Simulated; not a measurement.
A run. Input:

Input:
```yaml
crystal:
  lattice:
    - [5.6010025791, 0.0, 0.0]
    - [0.0, 6.4317541974, 0.0]
    - [0.0, 0.0, 5.1869937188]
  atoms:
    - { symbol: Zn, position: [0.0765786882, 0.6149873107, 0.0093516762] }
    - { symbol: Zn, position: [0.9234213118, 0.3850126893, 0.5093516762] }
    - { symbol: Zn, position: [0.5765786882, 0.8850126893, 0.0093516762] }
    - { symbol: Zn, position: [0.4234213118, 0.1149873107, 0.5093516762] }
    - { symbol: Ga, position: [0.0815441671, 0.1342166538, 0.9949335294] }
    - { symbol: Ga, position: [0.9184558329, 0.8657833462, 0.4949335294] }
    - { symbol: Ga, position: [0.5815441671, 0.3657833462, 0.9949335294] }
    - { symbol: Ga, position: [0.4184558329, 0.6342166538, 0.4949335294] }
    - { symbol: O, position: [0.0703638576, 0.1138497994, 0.3671871914] }
    - { symbol: O, position: [0.9296361424, 0.8861502006, 0.8671871914] }
    - { symbol: O, position: [0.5703638576, 0.3861502006, 0.3671871914] }
    - { symbol: O, position: [0.4296361424, 0.6138497994, 0.8671871914] }
    - { symbol: N, position: [0.0981386531, 0.6329971105, 0.3885276029] }
    - { symbol: N, position: [0.9018613469, 0.3670028895, 0.8885276029] }
    - { symbol: N, position: [0.5981386531, 0.8670028895, 0.3885276029] }
    - { symbol: N, position: [0.4018613469, 0.1329971105, 0.8885276029] }
kpoints:
  mp_grid: { grid: [5, 5, 6] }
  band_path:
    path:
      - [[0.0, 0.0, 0.0], [0.5, 0.0, 0.0], [0.5, 0.5, 0.0], [0.0, 0.5, 0.0], [0.0, 0.0, 0.0], [0.0, 0.0, 0.5], [0.5, 0.0, 0.5], [0.5, 0.5, 0.5], [0.0, 0.5, 0.5], [0.0, 0.0, 0.5]]  # Γ-X-S-Y-Γ-Z-U-R-T-Z
      - [[0.5, 0.0, 0.0], [0.5, 0.0, 0.5]]  # X-U
      - [[0.0, 0.5, 0.0], [0.0, 0.5, 0.5]]  # Y-T
      - [[0.5, 0.5, 0.0], [0.5, 0.5, 0.5]]  # S-R
      - [VBM, CBM]
    npoints: 5
hamiltonian:
  xc: r2scan
  pseudopotentials: { paw: { folder: ./paw }, kind: paw }
scf:
  n_extra_bands: 32
  convergence: { dr2_threshold: 0.0000000001 }
  occupations: { method: fixed }
checkpoint: { write: static.run }
output:
  forces: true
  stress: true
  eigenvalues: true
  cutoff_correction: 700 eV
  dos:
    e_range: [-15.0, 12.0]
    de: 0.05
    nscf_kmesh: { grid: [8, 7, 8] }
    projected: { site_lists: { cell: [Ga, N, O, Zn] } }
```

Output (shortened):

```
Pseudopotential: Zn, paw, valence charge 12
Pseudopotential: Ga, paw, valence charge 13
Pseudopotential: O, paw, valence charge 6
Pseudopotential: N, paw, valence charge 5
Functional definition: r2SCAN
Crystal: 16 atoms, lattice volume = 186.858 Å³
Basis set: ecut = 500 eV, 4753 PW (Γ), exchange–correlation on 180×192×160 points (64 copies of the dense FFT grid, shifted against one another)
Bands: 104, of which v1, the nominal top of the filled ones, is band 72 counted from 1 (71 counted from 0)
Symmetry: 4 space group operations
Space group: Pna21 (ITA 33), of the structure as read, at distance tolerance 5.7e-5 Å
k-points: 36 of 150 (time reversal used)
SCF iter   1: F=—  HF=-32291.909128 eV  |F-HF|=—  |Δ(HF+E_count)|=         —  Δρ=1.33e-1  dr2=3.08e1  dr2_τ=1.98e0  ethr=3.10e-3  ⟨swp⟩=4.7  Hψ=13949  notcnv=0  defer=1042
preconditioner: auto → Resta (q_TF=auto, 2.612 Å⁻¹)
SCF iter   2: F=—  HF=-32284.937164 eV  |F-HF|=—  |Δ(HF+E_count)|=    6.97e0  Δρ=4.90e-2  dr2=2.99e0  dr2_τ=6.55e-1  ethr=3.10e-3  ⟨swp⟩=3.0  Hψ=7086  notcnv=0  defer=1070
SCF iter   3: F=—  HF=-32284.786890 eV  |F-HF|=—  |Δ(HF+E_count)|=   1.50e-1  Δρ=2.57e-2  dr2=9.56e-1  dr2_τ=3.46e-2  ethr=2.08e-3  ⟨swp⟩=3.0  Hψ=7007  notcnv=0  defer=1057
SCF iter   4: F=—  HF=-32284.710718 eV  |F-HF|=—  |Δ(HF+E_count)|=   7.62e-2  Δρ=9.46e-3  dr2=1.07e-1  dr2_τ=7.60e-3  ethr=6.64e-4  ⟨swp⟩=2.0  Hψ=4372  notcnv=0  defer=1069
SCF iter   5: F=—  HF=-32284.705352 eV  |F-HF|=—  |Δ(HF+E_count)|=   5.37e-3  Δρ=3.03e-3  dr2=1.25e-2  dr2_τ=1.17e-3  ethr=7.47e-5  ⟨swp⟩=2.0  Hψ=5927  notcnv=0  defer=1074
SCF iter   6: F=—  HF=-32284.708493 eV  |F-HF|=—  |Δ(HF+E_count)|=   3.14e-3  Δρ=2.15e-3  dr2=4.77e-3  dr2_τ=4.66e-4  ethr=8.67e-6  ⟨swp⟩=2.0  Hψ=5495  notcnv=0  defer=1079
SCF iter   7: F=—  HF=-32284.707325 eV  |F-HF|=—  |Δ(HF+E_count)|=   1.17e-3  Δρ=3.90e-4  dr2=2.10e-4  dr2_τ=5.19e-6  ethr=3.32e-6  ⟨swp⟩=2.0  Hψ=5494  notcnv=0  defer=1080
SCF iter   8: F=—  HF=-32284.707478 eV  |F-HF|=—  |Δ(HF+E_count)|=   1.53e-4  Δρ=1.49e-4  dr2=4.32e-5  dr2_τ=2.49e-6  ethr=1.46e-7  ⟨swp⟩=2.0  Hψ=5422  notcnv=0  defer=960
SCF iter  15: F=-32284.707470 eV  HF=-32284.707470 eV  |F-HF|=1.46e-11  |Δ(HF+E_count)|=  2.91e-11  Δρ=1.69e-7  dr2=3.40e-11  dr2_τ=1.34e-12  ethr=1.00e-12  ⟨swp⟩=4.0  Hψ=10637  notcnv=0
SCF 1 converged in 15 iterations: F = -32284.707470 eV  dr2 = 3.40e-11
NSCF: frozen V_eff on 64 k-points
NSCF: frozen V_eff on 64 k-points
NSCF: frozen V_eff on 53 k-points
NSCF: frozen V_eff on 20 k-points
NSCF: frozen V_eff on 18 k-points
NSCF: frozen V_eff on 18 k-points
NSCF: frozen V_eff on 10 k-points
NSCF: frozen V_eff on 7 k-points
NSCF: frozen V_eff on 70 k-points
NSCF: frozen V_eff on 100 k-points
SCF converged after 15 iterations
Free energy (F): -32284.707470 eV
Harris-Foulkes:  -32284.707470 eV  (|F-HF|=1.46e-11)
Internal energy: -32284.707470 eV  (E = F + TS)
E sigma→0 (E₀):  -32284.707470 eV
Estimated correction to a cutoff of 700 eV: -0.037195 eV
Fermi energy:    8.093808 eV
--- Per-component energies (eV) ---
  E_band       = 7.327878
  E_kinetic    = 2222.036635
  E_local      = -14641.906641  (includes V_loc(G=0)·N_el)
  E_nonlocal   = 3316.183458
  E_hartree    = 6980.857109
  E_xc         = -1023.575853
  E_vxc        = -1169.288160  (∫ρ·V_xc dr)
  E_paw        = -16898.760997  (= ΣΔE_a)
  E_vpaw       = -3747.986510  (= ΣTr[D̂ρ^β])
  E_aug_tail   = 0.001600  (compensation charges beyond the density's cutoff)
  E_vtau       = 66.572647  (kinetic-family band-sum trace: ∫τ·v_τ [+ j·A + Jᵃ·Aᵃ] dr)
  E_ewald      = -12235.954028
  E_core_change = -3.588753  (= ΣΔE_core)
  E_smearing   =  0.000000  (= −TS)
  E_closure    =  0.000000  (closes the sum)
  Σ components = -32284.707470   (vs F -32284.707470, Δ=0.00e0)
  [band-id]    e_kinetic+e_local+e_nonlocal+2·e_hartree+e_vxc+e_vpaw+e_augmentation_tail+e_vtau = 7.327245   (vs E_band 7.327878, Δ=-6.33e-4)
--- Forces (eV/Å), atoms counted from 1 ---
  atom   1  Zn    -0.00082386     0.00015288    -0.00027290
  atom   2  Zn     0.00082386    -0.00015288    -0.00027290
  atom   3  Zn    -0.00082386    -0.00015288    -0.00027290
  atom   4  Zn     0.00082386     0.00015288    -0.00027290
  atom   5  Ga     0.00016192     0.00091550     0.00173416
  atom   6  Ga    -0.00016192    -0.00091550     0.00173416
  atom   7  Ga     0.00016192    -0.00091550     0.00173416
  atom   8  Ga    -0.00016192     0.00091550     0.00173416
  atom   9  O     -0.00081682     0.00116212    -0.00164220
  atom  10  O      0.00081682    -0.00116212    -0.00164220
  atom  11  O     -0.00081682    -0.00116212    -0.00164220
  atom  12  O      0.00081682     0.00116212    -0.00164220
  atom  13  N     -0.00005227    -0.00104995     0.00018056
  atom  14  N      0.00005227     0.00104995     0.00018056
  atom  15  N     -0.00005227     0.00104995     0.00018056
  atom  16  N      0.00005227    -0.00104995     0.00018056
  max |Σ_I F_I| component: 1.51e-6 eV/Å
--- Stress (GPa, compression-positive) ---
       -0.003512       0.000000       0.000000
        0.000000      -0.010349       0.000000
        0.000000       0.000000      -0.017592
  P = ⅓ Tr σ = -0.0105 GPa (-0.105 kbar)
--- Band table (eV; the first three rows and the last of 36) ---
  k-point 0: bands = ["-11.5711", "-11.3282", "-11.1894", "-11.0363", "-7.3559", "-7.0969", "-7.0880", "-6.8966", "-5.6099", "-5.6082", "-5.5924", "-5.5617", "-5.5504", "-5.4628", "-5.4547", "-5.4511", "-5.3943", "-5.3886", "-5.3841", "-5.3669", "-5.3614", …
  k-point 1: bands = ["-11.5399", "-11.3051", "-11.2083", "-11.0519", "-7.3388", "-7.1055", "-7.0805", "-6.9070", "-5.6062", "-5.6027", "-5.5892", "-5.5615", "-5.5513", "-5.4570", "-5.4520", "-5.4517", "-5.3985", "-5.3919", "-5.3876", "-5.3662", "-5.3598", …
  k-point 2: bands = ["-11.4580", "-11.2653", "-11.2445", "-11.0978", "-7.2910", "-7.1547", "-7.0378", "-6.9377", "-5.5985", "-5.5842", "-5.5741", "-5.5610", "-5.5502", "-5.4507", "-5.4449", "-5.4406", "-5.4103", "-5.4090", "-5.3949", "-5.3692", "-5.3582", …
  k-point 35: bands = ["-11.2811", "-11.2811", "-11.2302", "-11.2302", "-7.1270", "-7.1270", "-7.0501", "-7.0501", "-5.5882", "-5.5882", "-5.5465", "-5.5465", "-5.4629", "-5.4629", "-5.4496", "-5.4496", "-5.4191", "-5.4191", "-5.3929", "-5.3929", "-5.3425", …
```

Cost: very roughly 24 core-minutes on shared cores.

Space group Pna2_1. The start of the workflow was typed in or built on a structure type; neither database checked (COD, Materials Project) lists it. Its standing as an ambient phase is unchecked. Symmetry was held in the r²SCAN relaxation; whether a distortion lowers the energy is not shown. Scalar-relativistic: spin–orbit coupling is off unless named, which matters more the heavier the elements.

Potentials: the earlier of the program's two PAW sets. The files were generated under PBE; for other functionals the program regenerates the frozen cores, and for LDA and PBEsol the local potential too.

The program is a plane-wave DFT code.
